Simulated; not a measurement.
A slice through ZnSnP2 (chalcopyrite). The slice is one period of a (001) plane (indices of the conventional cell) through atoms, with edges u (5.62 Å) and v (5.62 Å, at 90° to u); positions are given as fractions (u, v).

Level of theory: PBEsol (plane waves to 420 eV, PAW, scalar-relativistic). k mesh 8×8×8. Near the nuclei the fields are pseudised (PAW); where an atom keeps semicore shells as valence, they peak there. Relaxed ZnSnP2 has the space group of a phase filed in the COD or a table of measured cells, and wasn't matched to it further. The PAW data are the program's earlier set. ZnSnP2 was relaxed with its symmetry unable to fall.

```
|99765432211100000000011222345679|
|87654332221100000000111222334567|
|66544332221110000001111222334456|
|55443332221111000011112222333445|
|44333322222111111111122222333334|
|33333322222211111111222222223333|
|22222222222222222222222222222222|
|22222222222222222222222222222222|
|12222222222233333333322222222221|
|11112222223333333333333222221111|
|11111222223334444444333222211111|
|00111122233344556554433322111100|
|00011112233445677765443322111000|
|00001112233456777776543322110000|
|00000112233457788877543322110000|
|00000112233467788877643322110000|
|00000112233457788877543322110000|
|00000112233456777776543322111000|
|00001112233445677765443322111100|
|00011112233344556554433322211110|
|11111122223334444444333222221111|
|11111222223333333333333222222111|
|11222222222233333333322222222222|
|22222222222222222222222222222222|
|22222222222222222222222222222222|
|33333222222221111111122222233333|
|44333332222211111111112222233334|
|55443332222111100001111222333445|
|66544332221111000000111222334456|
|87654332221110000000011222334567|
|99765432221100000000011122345679|
|99865432211100000000011122345689|
```
Scale: ten equal steps from -1.74 (start of '0') to 1.67 (end of '9'), in the order '0123456789'. Values: log₁₀ of the valence density in e/Å³. The map has 32 points along u (one character each, u = 0 at the left) and 32 along v (v = 0 in the bottom row). The scale is logarithmic, as a density can span decades between atoms and voids.

Question: Where are the atoms on this slice, and which are they?

Answer: Zn at (0.00, 0.00); Sn at (0.50, 0.50).
